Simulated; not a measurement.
What strain does to AgYS2 (ordering on rocksalt)

An ordered 4-atom cell of AgYS2 on the rocksalt lattice (R-3m), relaxed with r2SCAN in a plane-wave code. The symmetry is R-3m (No. 166, trigonal); a = 4.006 Å, c = 18.517 Å in the conventional setting, 21.44 Å³ an atom. Ag has 6 S at 2.81 Å; Y has 6 S at 2.75 Å; S has 3 Y at 2.75 Å and 3 Ag at 2.81 Å.

The axes x, y and z are those of this cell:
```yaml
crystal:
  lattice:
    - [2.00289, 1.15637, 6.17235]
    - [-2.00289, 1.15637, 6.17235]
    - [0.00000, -2.31273, 6.17235]
  atoms:
    - { symbol: Ag, position: [0.00000, 0.00000, 0.00000] }
    - { symbol: Y, position: [0.50000, 0.50000, 0.50000] }
    - { symbol: S, position: [0.24687, 0.24687, 0.24687] }
    - { symbol: S, position: [0.75313, 0.75313, 0.75313] }
```

Unstrained: PBE gives an indirect gap of 2.018 eV, from k = (-0.036, 0.193, 0.193) to F; the least direct gap is 2.247 eV at Γ–F (0.60 of the way from Γ). With r2SCAN the valence top lies at k = (-0.036, 0.193, 0.193) and the conduction bottom at F, 2.357 eV higher; the smallest vertical gap, at Γ–F (0.60 of the way from Γ), is 2.621 eV. With HSE06 the valence top lies at k = (-0.036, 0.193, 0.193) and the conduction bottom at F, 3.016 eV higher; the smallest vertical gap, at Γ–F (0.60 of the way from Γ), is 3.313 eV. Meshes: PBE 8×8×8, r2SCAN 8×8×8, HSE06 6×6×6. Strains are changes of length per length, and xy shears are angles. After each strain the atoms were relaxed again with r2SCAN within the symmetry that the strain leaves, so tilts or polar shifts that break it weren't tested; points keep the names that they have in the unstrained zone. The calculation is spin-unpolarised, and the structure need not be a phase that has been made.

Changes of the least gap in eV (an overlap counts as a negative gap):
```json
{"strain": "xy shear, engineering strain (angle) -5.0 %", "volume change (%)": "-0.1", "space group": "P-1", "PBE": "-0.200", "r2SCAN": "-0.186", "HSE06": "-0.195", "energy rise, r2SCAN (meV/atom)": "6.4"}
{"strain": "isotropic -4.0 % on every length", "volume change (%)": "-11.5", "space group": "R-3m", "PBE": "-0.348", "r2SCAN": "-0.358", "HSE06": "-0.394", "energy rise, r2SCAN (meV/atom)": "81.0"}
{"strain": "epitaxial +2.5 % in the xy plane, free normal strain -3.02 %", "volume change (%)": "+1.9", "space group": "R-3m", "PBE": "+0.108", "r2SCAN": "+0.103", "HSE06": "+0.089", "energy rise, r2SCAN (meV/atom)": "10.5"}
{"strain": "uniaxial -1.0 % along z", "volume change (%)": "-1.0", "space group": "R-3m", "PBE": "-0.005", "r2SCAN": "-0.009", "HSE06": "-0.012", "energy rise, r2SCAN (meV/atom)": "0.5"}
```

Xy shear, engineering strain (angle) -5.0 %. HSE06: the gap goes from 3.016 to 2.821 eV (-0.195 eV); the edges go from (-0.036, 0.193, 0.193) → F to T → F. Stress change with r2SCAN, compression positive: xx +0.02, yy +0.23, zz +0.08, xy +1.91, xz -0.20, yz -0.02 GPa.

Isotropic -4.0 % on every length. HSE06: the gap goes from 3.016 to 2.622 eV (-0.394 eV); the edges go from (-0.036, 0.193, 0.193) → F to T → F. Stress change with r2SCAN, compression positive: xx +12.72, yy +12.72, zz +10.07 GPa.

Epitaxial +2.5 % in the xy plane, free normal strain -3.02 %. HSE06: the gap goes from 3.016 to 3.105 eV (+0.089 eV); the edges go from (-0.036, 0.193, 0.193) → F to (-0.031, 0.195, 0.195) → F. Stress change with r2SCAN, compression positive: xx -3.02, yy -3.02, zz +0.03 GPa.

Uniaxial -1.0 % along z, other directions held. HSE06: the gap goes from 3.016 to 3.004 eV (-0.012 eV); the edges go from (-0.036, 0.193, 0.193) → F to (-0.034, 0.195, 0.195) → F. Stress change with r2SCAN, compression positive: xx +0.50, yy +0.50, zz +0.82 GPa.

The runs are scalar-relativistic, without spin-orbit coupling.

Where an edge lies off the special points, it is a point of the mesh or the k point where a search put PBE's edge or least direct gap, reused for the other functionals, whose own edges may lie a little apart.

Coordinates of k points refer to the reciprocal vectors of the primitive cell of the runs.

Wall-clock times with 4 atoms in the input: PBE single point (5 runs), 2 to 7.6 s each; r2SCAN single point (5 runs), 5.4 to 24 s each; HSE06 single point (5 runs), 2.1 to 3.5 min each. They ran on 4 threads of Arm Neoverse V2. Launch command: `dft run input.yaml --threads 4 --pin off --max-ram 4608MiB --backend cpu --events-out ev --progress --plain --runs-dir out`. Each time covers all that its run computed. The hosts were shared, and the program was a development build.
